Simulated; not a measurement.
## 209Bi NMR of the central transition in Bi2Te2PbS2

Cell: a COD entry (perhaps calculated rather than measured), ions relaxed with PBE at fixed cell.

```
Bi Te Pb S
1.0
     2.13505    1.23267   13.47096
    -2.13505    1.23267   13.47096
     0.00000   -2.46534   13.47096
Bi Te Pb S
2 2 1 2
Direct
  0.58153 0.58153 0.58153
  0.41847 0.41847 0.41847
  0.87061 0.87061 0.87061
  0.12939 0.12939 0.12939
  0.00000 0.00000 0.00000
  0.29137 0.29137 0.29137
  0.70863 0.70863 0.70863
```

Sites (sets of like atoms) are named by element and the number of their first atom in this list.

The numbers come from a DFT calculation (r2SCAN, plane waves and PAW, scalar-relativistic, 500 eV cutoff, Γ-centred 8×8×8 k-points, Fermi–Dirac smearing 0.02 eV).

209Bi has I = 9/2 and Q = -516.0 mb (Pyykkö 2018); at 28.2 T its Larmor frequency is ν₀ = 196.3 MHz (from the bare nuclear moment; shielding lowers the observed one by a per cent or two). Only the quadrupole interaction is simulated: positions count from each site's isotropic chemical shift, and J coupling is left out, as are shift anisotropy and dipolar coupling, which fast spinning averages.

Simulated pattern of one Bi site (fast magic-angle spinning, Gaussian broadening 0.06 kHz):

offset (kHz), height and a bar:
```
   -2.226          0 
   -2.138          4 #
   -2.050          6 ##
   -1.963          6 ##
   -1.875          6 ##
   -1.787          6 ##
   -1.699          7 ##
   -1.611          7 ##
   -1.523          7 ##
   -1.436          9 ###
   -1.348         79 ########################
   -1.260         74 ######################
   -1.172         53 ################
   -1.084         47 ##############
   -0.996         44 #############
   -0.909         43 #############
   -0.821         43 #############
   -0.733         45 #############
   -0.645         47 ##############
   -0.557         53 ################
   -0.469         64 ###################
   -0.382        100 ##############################
   -0.294         85 ##########################
   -0.206          0
```

Task: Which |C_Q| and η does the pattern imply?

Result: The pattern spans 1.84 kHz before broadening and its centre of gravity is at -0.861 kHz, which fixes P_Q; the places of the horns and steps fix η. That gives P_Q = 11.0 MHz, |C_Q| = 11.0 MHz and η = 0.00. The sign of C_Q can't be read from the pattern.

An axis of threefold or higher order runs through Bi, so V_zz lies along it and η is zero.

Spin–orbit coupling is left out, which by the program's warning shifts gradients at and beside heavy atoms such as Bi by some per cent, and by up to a factor of two. Newer work puts Q(²⁰⁹Bi) near −420 mb, which would lower these couplings by about a fifth. With a gap of 0.6 eV on this mesh, small gradients can still move by 0.1 × 10²¹ V/m² or more as the k-mesh gets denser.

The run behind this (7 atoms in its input) took 4.8 min of wall time on one thread of Arm Neoverse N1, with a peak memory of 1.3 GiB. The command was `dft run input.yaml --threads 1 --pin off --max-ram 3072MiB --backend cpu --events-out ev --progress --plain --runs-dir out`. The host was shared, so the time is rough. The program was a development build.
